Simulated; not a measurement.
**Al3Cu2 and its competing phases**

Computed with an electronic-structure code, DFT PBE, scalar-relativistic, plane waves, PAW. All cells share a 420 eV cutoff and Γ-centred k meshes spaced at most about 0.3 Å⁻¹ (about 0.25 or finer for metals, 2π included). No spin polarisation.

The zero of energy is the elements' standard structures at the same level; no fitted shifts are applied.

Temperature and zero-point effects are left out.

The competitors are the elements and 6 reference phases of this chemical system (from databases or known types: Al2Cu, Al3Cu, Al3Cu2, Al4Cu9, AlCu, AlCu3), relaxed at the same level; other known phases may be missing.

The candidate was reached from: Tl2F3 type (Pm-3m).

```cif
data_structure
_symmetry_space_group_name_H-M 'Pm-3m'
_symmetry_Int_Tables_number 221
_cell_length_a 4.5152
_cell_length_b 4.5152
_cell_length_c 4.5152
_cell_angle_alpha 90.000
_cell_angle_beta 90.000
_cell_angle_gamma 90.000
_cell_volume 92.05
loop_
_atom_site_label
_atom_site_type_symbol
_atom_site_symmetry_multiplicity
_atom_site_Wyckoff_symbol
_atom_site_fract_x
_atom_site_fract_y
_atom_site_fract_z
_atom_site_occupancy
Al1 Al 3 d 0.50000 0.00000 0.00000 1
Cu1 Cu 1 b 0.50000 0.50000 0.50000 1
Cu2 Cu 1 a 0.00000 0.00000 0.00000 1
```

Question: Is it stable, and against what?

Answer: Not stable. Its formation energy is 0.402 eV/atom. The lowest competing mixture at this composition is this:

| phase | space group | source | share of atoms | ΔE_f (eV/atom) |
| --- | --- | --- | --- | --- |
| AlCu | P-1 (No. 2) | Materials Project | 0.4000 | -0.220 |
| Al2Cu | Fm-3m (No. 225) | Materials Project | 0.6000 | -0.185 |

The mixture lies at -0.199 eV/atom, and the candidate lies 0.60 eV/atom above it. The candidate matches no cell in the subsets of the Crystallography Open Database and the Materials Project at hand. The margin is far too high for a likely synthesis.
